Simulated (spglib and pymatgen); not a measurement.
Ba(CdSb)$_{2}$ structure problem

```
CELL_PARAMETERS angstrom
      4.83140     0.00000     0.00000
     -2.41570     4.18412     0.00000
      0.00000     0.00000     8.15887
ATOMIC_POSITIONS crystal
  Ba 0.00000 0.00000 0.00000
  Cd 0.66667 0.33333 0.63284
  Cd 0.33333 0.66667 0.36716
  Sb 0.66667 0.33333 0.26539
  Sb 0.33333 0.66667 0.73461
```

### Question
Convert this structure to an XYZ file.

### Answer

```xyz
5
Lattice="4.8314 0.0000 0.0000 -2.4157 4.1841 0.0000 0.0000 0.0000 8.1589" Properties=species:S:1:pos:R:3 pbc="T T T"
Ba     0.0000     0.0000     0.0000
Cd     2.4157     1.3947     5.1633
Cd     0.0000     2.7894     2.9956
Sb     2.4157     1.3947     2.1653
Sb     0.0000     2.7894     5.9936
```

Coordinates from mp-8150 of the Materials Project (computed, not measured). (spglib and pymatgen; tolerance 0.01 Å.)
